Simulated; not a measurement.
Input:

WSe₂ (space group P6_3/mmc)

```
CELL_PARAMETERS angstrom
      3.29973     0.00000     0.00000
     -1.64987     2.85765     0.00000
      0.00000     0.00000    13.15047
ATOMIC_POSITIONS crystal
  W  0.66667 0.33333 0.75000
  W  0.33333 0.66667 0.25000
  Se 0.33333 0.66667 0.87664
  Se 0.66667 0.33333 0.12336
  Se 0.66667 0.33333 0.37664
  Se 0.33333 0.66667 0.62336
```

Equation-of-state scan: isotropic scaling of the cell above, V₀ being its volume. The atoms relax within the cell's symmetry.

These are r2SCAN+rVV10 (plane waves to 500 eV, PAW, scalar-relativistic) values and carry that method's errors. k mesh 9×9×2 (Γ-centred), Fermi-Dirac smearing 0.05 eV. The energy includes the smearing's −TS. Compression counts positive. With the shape held, the modulus is that of even scaling; a crystal free to change shape is softer. Spin-orbit coupling is left out, though W is heavy. The relaxation of WSe2 began in P-3m1 and ended in this group. WSe2 is run without spin polarisation. WSe2 was relaxed with its symmetry unable to fall. The zero of ΔE is the relaxed starting cell.

The scan covers V/V₀ from 0.900 to 1.100 in 9 points.

Problem. What is ΔE at V/V₀ = 1.100?

Solution. 35.4 meV/atom.

Problem. What is ΔE at V/V₀ = 0.900?

Solution. 50.8 meV/atom.

Problem. What pressure does the cell carry at V/V₀ = 0.900?

Solution. 8.7 GPa.

(Under strain, the slope of the energy per volume gives the stress and its curvature an elastic modulus.)
